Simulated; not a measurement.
CdS:
Space group P6₃mc (No. 186); a = b = 4.1244 Å, c = 6.7098 Å, α = β = 90.00°, γ = 120.00°

```tsv
atom	site	symmetry	x	y	z
Cd	2b	3m.	0.3333	0.6667	0.0002
S	2b	3m.	0.3333	0.6667	0.3768
```

Relaxed with PBEsol.

### Question
Give the optical modes at the zone centre with their infrared activity from DFPT, the unnamed program at the PBEsol level (PAW).

### Answer
Transverse frequencies, without the LO–TO term; a row sums one degenerate level.

| ω (cm⁻¹) | degeneracy | IR ((D/Å)²/amu) | activity | symmetry |
|---|---|---|---|---|
| 42 | 2 | 0.00 | IR-inactive | E2 |
| 133 | 1 | 0.00 | IR-inactive | B1 |
| 229 | 1 | 8.94 | IR | A1 |
| 236 | 2 | 16.40 | IR | E1 |
| 249 | 2 | 0.00 | IR-inactive | E2 |
| 295 | 1 | 0.00 | IR-inactive | B1 |

### Question
How high does the top mode go among those that the LO–TO term moves?

### Answer
290 cm⁻¹ for q along x, 290 cm⁻¹ for q along y, 288 cm⁻¹ for q along z.

Space group P6_3mc (wurtzite). The PBEsol relaxation kept the symmetry of its start.

Potentials: the earlier of the program's two PAW sets. The files were generated under PBE; for other functionals the program regenerates the frozen cores, and for LDA and PBEsol the local potential too.
